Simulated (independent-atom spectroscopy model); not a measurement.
Calculated by the mixture rule from the Elam, Ravel and Sieber tables (narrow beam). Densities come from database cells, mostly DFT-relaxed, and some compounds are hypothetical. Photon energy 140.5 keV.

Q: Which material comes closest to a target of 5.3 for narrow-beam half-value layer (mm)?
A. GdIn₂Cu₉ (8.855 g/cm³)
B. Nd₄Mg₇Ge₆ (5.054 g/cm³)
C. Sc₂ZnSe₄ (4.686 g/cm³)
D. K₂AlH₂OF₅ (2.493 g/cm³)
E. K₃MoF₆ (2.989 g/cm³)

A: C. The values are GdIn₂Cu₉ 1.50; Nd₄Mg₇Ge₆ 2.05; Sc₂ZnSe₄ 5.42; K₃MoF₆ 9.35; K₂AlH₂OF₅ 18.8.
